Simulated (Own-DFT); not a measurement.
# An alloy series: diamond-structure SiGe

All numbers below are calculated, not measured. They come from Own-DFT, an in-house plane-wave density functional program, since retired, whose code no person has reviewed. Each row is one single-point run on a periodic cell that was not relaxed, without spin or spin-orbit coupling.

Settings of every run: PBE; PseudoDojo norm-conserving scalar-relativistic files; cutoff 42 hartree; 5 x 5 x 5 k mesh centred on Gamma; Fermi-Dirac smearing of 0.1 eV.

Known limits, some of them of some rows only: forces on such cells failed a check on a denser k mesh; forces on such cells moved up to 12 meV/angstrom on a denser k mesh; forces on such cells passed a denser k mesh, each cell not checked; stress not checked against mesh or cutoff.

Each cell has 16 atoms, with Ge and Si placed at random on their shared sites; x is the share of Ge. Lattice constants follow the straight line between measured values of the end members, and atoms start on the ideal sites of that lattice. Every atom was also moved at random, by a Gaussian of width 0.03 Å on each axis. u is the rms move along one axis. dE is the free energy for each Ge or Si site above the straight-line part, a + b x, of the fit below.

```
x,cell,u (Å),volume (Å³/atom),P (GPa),dE (meV/site)
0.125,Ge2Si14,0.0270,20.340,2.23,15.4
0.125,Ge2Si14,0.0301,20.340,2.13,9.6
0.125,Ge2Si14,0.0349,20.340,2.45,24.3
0.125,Ge2Si14,0.0274,20.340,2.16,9.2
0.250,Ge4Si12,0.0367,20.659,2.41,27.6
0.250,Ge4Si12,0.0316,20.659,2.35,22.5
0.250,Ge4Si12,0.0297,20.659,2.41,24.6
0.250,Ge4Si12,0.0301,20.659,2.39,22.8
0.500,Ge8Si8,0.0354,21.306,2.91,37.4
0.500,Ge8Si8,0.0294,21.306,2.81,26.7
0.500,Ge8Si8,0.0286,21.306,2.81,32.5
0.500,Ge8Si8,0.0267,21.306,2.87,34.2
0.750,Ge12Si4,0.0296,21.966,?,?
0.875,Ge14Si2,0.0333,22.302,3.73,19.8
0.875,Ge14Si2,0.0297,22.302,3.64,13.6
0.875,Ge14Si2,0.0311,22.302,3.68,15.1
0.875,Ge14Si2,0.0324,22.302,3.61,12.0
```

## Worked fit

Fit E = a + b x + W x (1 - x) + k (u² - 0.03²) to the rows shown. It gives W = 127 ± 16 meV/site and k = 13 ± 5 eV/Å², with a scatter of 3.7 meV/site. Part of W is bond strain that relaxing the atoms would remove. The pressures follow P = 2.08 + 1.12 x + 0.79 x² GPa, with a scatter of 0.08.

## Withheld member

Question: what pressure and dE should the cell at x = 0.750 give?

The fits give 3.4 GPa and 24 meV/site. The calculation gave 3.39 GPa and 26.5 meV/site.
